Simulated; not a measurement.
# C$_{2}$Se: reading a single point

```
Se C
1.0
     0.00000    2.78808    2.78808
     2.78808    0.00000    2.78808
     2.78808    2.78808    0.00000
Se C
1 2
Direct
  0.00000 0.00000 0.00000
  0.25000 0.25000 0.25000
  0.75000 0.75000 0.75000
```

Level: PBE, no spin polarisation; 420 eV; 10×10×10 Γ-centred mesh; fermi-dirac occupations (width 0.1 eV); the program, fixed geometry.

- Contacts: Se–C at 2.41 Å: least valence density 0.40 e/Å³ and ELF 0.51 there. C–C at 2.79 Å: least valence density 0.15 e/Å³ and ELF 0.14 there. Both are smooth PAW fields, read partly inside the augmentation spheres.
- Electronic structure: It is a metal, with about 2.7 states/eV a cell as the mean within 0.25 eV of the Fermi level, mostly C p (80 %).
- Stress: The pressure is -13.3 GPa (compression positive), so with the atoms held at these fractions the cell would first shrink.

Origin: a known structure type with other elements, at an estimated volume, so it need not be a known compound. Caveats: many states at the Fermi level without spin polarisation, so a magnetic state may lie lower.

Time and hardware: the run behind this (3 atoms in its input) took 34 s (wall time) on one thread (processor not recorded). The program was a development build.
